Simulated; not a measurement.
## LaAt (space group P6_3/mmc, from a cell of LaI)

The computed numbers are results of PBEsol, scalar-relativistic (no spin polarisation) in a plane-wave PAW code at 600 eV, Γ-centred 10×10×4 mesh, 0.05 eV Gaussian smearing. The datasets are the program's generated set soft_2.

```xyz
4
Lattice="3.9662 0.0000 0.0000 -1.9831 3.4349 0.0000 0.0000 0.0000 9.8973" Properties=species:S:1:pos:R:3 pbc="T T T"
La    0.0000    0.0000    0.0000
La    0.0000    0.0000    4.9486
At    0.0000    2.2899    2.4743
At    1.9831    1.1450    7.4230
```

The structure was built from a prototype; whether the compound forms in it isn't claimed.

**Question.** Which orbitals carry the states at the Fermi level, and how many states are there?

**Answer.** Within 0.1 eV of it: La 5d 76 %, La 4f 16 % (shares among the projected shells). The density of states at the Fermi level is about 1.7 states/eV per cell, averaged over 0.3 eV.

Density of states (tetrahedra, averaged over 0.5 eV; states/eV per cell of 4 atoms; energy in eV from the Fermi level; projections on Löwdin-orthogonalised atomic orbitals, summed over sites):

```csv
E,total,La 4f,La 5d,At 6p,La 6s,At 6s
-6.60,0.4,0.0,0.1,0.3,0.0,0.0
-6.10,2.2,0.0,0.3,1.7,0.2,0.0
-5.60,4.3,0.0,0.5,3.3,0.4,0.0
-5.10,4.7,0.0,0.9,3.5,0.2,0.0
-4.60,4.2,0.1,0.5,3.4,0.1,0.0
-4.10,3.0,0.0,0.4,2.5,0.0,0.0
-3.60,3.1,0.1,0.4,2.6,0.0,0.0
-3.10,1.9,0.0,0.2,1.6,0.0,0.0
-2.60,0.3,0.0,0.0,0.2,0.0,0.0
-2.10,0.0,0.0,0.0,0.0,0.0,0.0
-1.60,0.3,0.0,0.2,0.0,0.1,0.0
-1.10,3.0,0.1,2.5,0.1,0.2,0.0
-0.60,3.3,0.2,2.7,0.1,0.2,0.0
-0.10,1.9,0.2,1.5,0.1,0.1,0.0
0.40,4.6,1.5,2.5,0.1,0.3,0.0
0.90,14.2,10.2,2.8,0.1,0.3,0.1
1.40,42.5,37.6,3.7,0.2,0.3,0.2
1.90,9.1,3.8,4.0,0.4,0.4,0.1
2.40,4.8,0.8,2.9,0.4,0.2,0.1
```

A formal count (La³⁺, At⁻) leaves 2 electrons a formula unit beyond the anions' closed shells. They go into the bands above the anion p states, which fits the metal found.

Scalar-relativistic only: spin–orbit splittings of the heavy atoms' levels are missing. The cutoff lies a little under the one recommended for one of the datasets.

A run of the PBEsol single point behind this (4 atoms in its input) took 42 s on 4 threads (processor not recorded). The command was `dft run input.yaml --threads 4 --pin off --max-ram 4096MiB --backend cpu --events-out ev --progress --plain --runs-dir out`. The program was a development build.
